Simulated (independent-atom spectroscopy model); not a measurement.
## K₂SO₄: X-ray fluorescence

Material: K₂SO₄, density 2.712 g/cm³ (from a DFT-relaxed cell). Simulated primary fluorescence of a thick homogeneous sample (Sherman equation, xraylib cascade cross sections); no secondary enhancement or detector response. Only a fixed set of main lines is modelled (Kα, Kβ; from Sc Lℓ, Lη, Lα, Lβ1-4,6,15, Lγ1-3; from Gd Mα and Mβ, which are rough), and Siegbahn partners within 80 eV are merged at their weighted mean. Lines under 1 keV or 0.3 % are left out.

Conditions: 20.216 keV photons, incidence 30°, take-off 60° from the surface.

| energy (keV) | assignment | relative intensity | depth (μm) |
| --- | --- | --- | --- |
| 2.307 | S Kα1,2 | 11.5 | 7.4 |
| 2.464 | S Kβ1,3 | 0.85 | 8.9 |
| 3.313 | K Kα1,2 | 100.0 | 9.4 |
| 3.590 | K Kβ1,3 | 14.3 | 12 |

The depth is the 1/e sampling depth of each line in this geometry.

No peak is listed for O: its lines are not excited, lie outside the range or fall under the cut.
